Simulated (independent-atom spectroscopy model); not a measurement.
**EuIn₄Pd: ion backscattering**

Material: EuIn₄Pd, density 8.241 g/cm³ (from a DFT-relaxed cell). Simulated ion backscattering from a thin film (Rutherford cross sections with L'Ecuyer screening, mean atomic weights, no energy loss or resonances); ideal resolution, and atoms about as light as the ion give no peak.

Conditions: 2 MeV ⁴He ions, scattering angle 160°.

```tsv
energy (keV)	assignment	relative intensity	kinematic factor	cross section (b/sr)
1728	Pd	22.0	0.8642	2.88
1747	In	100.0	0.8735	3.27
1806	Eu	41.2	0.9028	5.39
```
